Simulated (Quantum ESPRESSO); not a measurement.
**Band energies of HgSe**

```
CELL_PARAMETERS angstrom
      4.27525     0.00000     0.00000
     -2.13762     3.70247     0.00000
      0.00000     0.00000     9.78206
ATOMIC_POSITIONS crystal
  Se 0.00000 0.52657 0.83333
  Se 0.47343 0.47343 0.50000
  Se 0.52657 0.00000 0.16667
  Hg 0.00000 0.67942 0.33333
  Hg 0.32058 0.32058 0.00000
  Hg 0.67942 0.00000 0.66667
```

norm-conserving PBE (Quantum ESPRESSO, 86 Ry, no spin-orbit coupling); path ΓMKΓALHA,LM,KH; energies in eV from the valence-band maximum.

```
k (1/Å)  point  band 50  band 51  band 52  band 53  band 54  band 55  band 56  band 57
-------  -----  -------  -------  -------  -------  -------  -------  -------  -------
0.00         Γ    -1.28    -1.28    -0.31    -0.05    -0.05     0.65     2.68     2.68
0.21              -1.33    -0.99    -0.60    -0.29    -0.10     0.93     2.84     3.08
0.64              -2.31    -1.95    -1.41    -0.79    -0.56     1.35     2.34     2.63
0.85         M    -2.45    -2.10    -1.29    -0.88    -0.71     1.06     2.19     2.44
1.09              -2.51    -1.86    -1.47    -1.05    -1.02     1.32     2.21     2.91
1.34         K    -2.69    -2.69    -1.38    -0.89    -0.89     1.58     2.19     2.19
1.73              -2.06    -1.67    -1.64    -1.54    -0.25     2.06     2.19     3.04
2.12              -1.31    -1.01    -0.50    -0.28    -0.11     0.87     2.93     2.98
2.32         Γ    -1.28    -1.28    -0.31    -0.05    -0.05     0.65     2.68     2.68
2.32         A    -1.25    -1.25    -0.07    -0.07     0.00     1.56     1.56     2.65
2.49              -1.41    -1.20    -0.51    -0.27    -0.04     1.77     1.84     3.11
2.83              -1.84    -1.68    -0.98    -0.79    -0.53     1.53     2.17     2.82
3.17         L    -2.26    -1.85    -1.84    -0.87    -0.73     1.28     1.91     2.90
3.49              -2.69    -2.37    -2.09    -1.51    -0.51     2.11     2.15     2.88
3.66         H    -2.68    -2.20    -2.20    -2.02    -0.63     2.18     2.73     2.73
3.94              -2.84    -1.81    -1.57    -1.35    -0.47     1.98     2.24     2.56
4.22              -1.93    -1.33    -1.04    -0.69    -0.52     2.12     2.13     2.93
4.50              -1.39    -1.21    -0.38    -0.22    -0.02     1.72     1.76     3.00
4.64         A    -1.25    -1.25    -0.07    -0.07     0.00     1.56     1.56     2.65
4.64         L    -2.26    -1.85    -1.84    -0.87    -0.73     1.28     1.91     2.90
4.80              -2.05    -1.99    -1.67    -0.98    -0.65     1.40     1.68     3.04
4.96         M    -2.45    -2.10    -1.29    -0.88    -0.71     1.06     2.19     2.44
4.96         K    -2.69    -2.69    -1.38    -0.89    -0.89     1.58     2.19     2.19
5.28         H    -2.68    -2.20    -2.20    -2.02    -0.63     2.18     2.73     2.73
```

The PBE gap is indirect, 0.65 eV, from A to Γ; the smallest direct gap is 0.70 eV.

Spin-orbit coupling is left out, which matters for elements this heavy: edges can move by tenths of an eV.

Geometry relaxed with PBE+D3(BJ).

This is not the ordinary phase of the substance; no match was found in the copy of COD used, and its stability was not checked.
